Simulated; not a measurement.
The relaxed structure here is a generated cell of GaSb: the first start was made by a random draw of sites in a space group, and the end was not matched to a known phase here, so it may be hypothetical. Known forms of GaSb include space group No. 216.

The end point of a relaxation of GaSb. Level of theory: r2SCAN (plane waves to 500 eV, PAW, scalar-relativistic).

```
CELL_PARAMETERS angstrom
      4.36433     0.00000     0.00000
     -2.18217     3.77962     0.00000
      0.00000     0.00000     9.51348
ATOMIC_POSITIONS crystal
  Ga 0.50000 0.50000 0.66667
  Ga 0.50000 0.00000 0.00000
  Ga 0.00000 0.50000 0.33333
  Sb 0.50000 0.50000 0.16667
  Sb 0.50000 0.00000 0.50000
  Sb 0.00000 0.50000 0.83333
```

**Question.** Determine the symmetry and give the standard cell with its independent sites.

**Answer.** Space group P6₄22 (No. 181); a = b = 4.364 Å, c = 9.513 Å, α = β = 90.00°, γ = 120.00°

```tsv
atom	site	symmetry	x	y	z
Ga	3c	222	0.5000	0.0000	0.0000
Sb	3d	222	0.5000	0.0000	0.5000
```

**Question.** Give the shortest distances between elements (the closest pairs, up to four, under 3.6 Å).

**Answer.** Ga–Sb 2.70 Å.

| Quantity | Value |
|---|---|
| Volume per atom | 26.15 Å³ |
| Band gap | no gap (metallic) |
| Density of states at the Fermi level | about 0.039 states/eV/atom (0.05 eV Fermi–Dirac broadening, 12×12×5 k-mesh) |

No spin polarisation in the result.

The run could not lose the symmetry of its start: the end is stationary, and may be a saddle point rather than a minimum.
